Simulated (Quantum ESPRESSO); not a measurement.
# Electric field gradients in K₂LiAlH₆ (changed cell)

```yaml
crystal:
  lattice:
    - [0.00000, 3.88035, 3.88035]
    - [3.88035, 0.00000, 3.88035]
    - [3.88035, 3.88035, 0.00000]
  atoms:
    - { symbol: K, position: [0.75000, 0.75000, 0.75000] }
    - { symbol: K, position: [0.25000, 0.25000, 0.25000] }
    - { symbol: Li, position: [0.50000, 0.50000, 0.50000] }
    - { symbol: Al, position: [0.00000, 0.00000, 0.00000] }
    - { symbol: H, position: [0.76696, 0.23304, 0.23304] }
    - { symbol: H, position: [0.23304, 0.76696, 0.76696] }
    - { symbol: H, position: [0.23304, 0.76696, 0.23304] }
    - { symbol: H, position: [0.76696, 0.23304, 0.76696] }
    - { symbol: H, position: [0.23304, 0.23304, 0.76696] }
    - { symbol: H, position: [0.76696, 0.76696, 0.23304] }
```
The cell was made here from a computed Materials Project entry: H5 and its equivalents moved by 0.04 Å along (1.00, 0.00, 0.00), space group kept. The parent is K2LiAlH6 in Fm-3m; whether this form has been observed was not checked. Stability against distortions was not tested.

Principal values are ordered |Vxx| ≤ |Vyy| ≤ |Vzz|, η = (Vxx − Vyy)/Vzz, and C_Q = eQVzz/h is given by its size. Cores are frozen. Against all-electron runs on small test molecules, this scheme's |Vzz| missed by −3 to +1 % on H.

Quadrupole moments taken as inputs (sizes, barn, from the tables of PySCF and pymatgen): ³⁹K 0.0585, ⁷Li 0.0401, ²⁷Al 0.1466, ²H 0.00286.

What do the calculations give at each independent site (field gradients by PBE PAW (JTH datasets; density from pw.x of a modified build of Quantum ESPRESSO, gradients reconstructed from it by a script), 30 Ha, k-mesh 5×5×5 through Γ)?


| site | site symmetry | Vzz (a.u.) | η_Q | ∣C_Q∣ (MHz) |
|---|---|---|---|---|
| K (atoms 1, 2) | -43m | 0 | – | 0 (³⁹K) |
| Li (atom 3) | m-3m | 0 | – | 0 (⁷Li) |
| Al (atom 4) | m-3m | 0 | – | 0 (²⁷Al) |
| H (atoms 5, 6, 7, 8, 9, 10) | 4mm | 0.054 | 0.00 | 0.036 (²H) |
